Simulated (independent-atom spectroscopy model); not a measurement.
Model calculation of the specular X-ray reflectivity by Parratt recursion with Névot-Croce roughness and Henke factors; no beam divergence or background; θ is the grazing angle of incidence, not 2θ. Photon energy 17479.3 eV (λ = 0.7093 Å).

Q: A film of Nb lies on SiO₂ (density 2.2 g/cm³, roughness 0.47 nm). What thickness, density and surface roughness give this curve?

| θ (°) | log₁₀ R |
| --- | --- |
| 0.06 | -0.01 |
| 0.07 | -0.01 |
| 0.08 | -0.01 |
| 0.09 | -0.01 |
| 0.1 | -0.01 |
| 0.11 | -0.01 |
| 0.12 | -0.01 |
| 0.13 | -0.02 |
| 0.14 | -0.02 |
| 0.15 | -0.02 |
| 0.16 | -0.03 |
| 0.17 | -0.05 |
| 0.18 | -0.21 |
| 0.19 | -0.85 |
| 0.2 | -0.55 |
| 0.21 | -1.17 |
| 0.22 | -1.52 |
| 0.23 | -0.99 |
| 0.24 | -1.11 |
| 0.25 | -1.77 |
| 0.26 | -2.20 |
| 0.27 | -1.50 |
| 0.28 | -1.42 |
| 0.29 | -1.69 |
| 0.3 | -2.51 |
| 0.31 | -2.44 |
| 0.32 | -1.88 |
| 0.33 | -1.79 |
| 0.34 | -2.01 |
| 0.35 | -2.66 |
| 0.36 | -3.05 |
| 0.37 | -2.32 |
| 0.38 | -2.12 |
| 0.39 | -2.21 |
| 0.4 | -2.61 |
| 0.41 | -3.52 |
| 0.42 | -2.92 |
| 0.43 | -2.49 |
| 0.44 | -2.42 |
| 0.45 | -2.61 |

A: The curve was made with thickness 32.8 nm, density 8.34 g/cm³ and roughness 0.42 nm. In a fit the fringe spacing fixes the thickness, the fringe contrast, and the critical angle where the film's is the higher one, the density, and the decay at high angle the roughness. Three successive clear minima on this grid, from 0.3° to 0.41°, give λ/(2Δsin θ) ≈ 37 nm without a refraction correction.
